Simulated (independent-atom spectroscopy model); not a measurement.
## Angle-resolved photoemission from 3.5 nm Ir on SiO₂

Simulated: angle-resolved photoelectron peak ratio of a uniform film on a substrate, with effective attenuation lengths from TPP-2M inelastic mean free paths (nominal band gaps) corrected for elastic scattering by the single-scattering albedo, Dirac-Hartree-Slater cross sections, magic-angle geometry in the dipole approximation. Angles are from the surface normal. Film Ir (20.97 g/cm³) on SiO₂ (2.2 g/cm³), photon energy 1486.7 eV, peaks Ir 4d5/2 (film) and O 1s (substrate).

Attenuation lengths: 1.05 nm for the film peak in the film, 0.886 nm for the substrate peak in the film and 2.59 nm in the substrate.

The ratio is R = R∞·[1 − exp(−d/(L_f cos θ))]/exp(−d/(L_s cos θ)), with L_f and L_s the first two lengths and R∞ = 2.244 the ratio of the bulk signals, which holds the third.

```tsv
emission angle (°)	film/substrate ratio
0	112
10	120
20	146
30	210
```
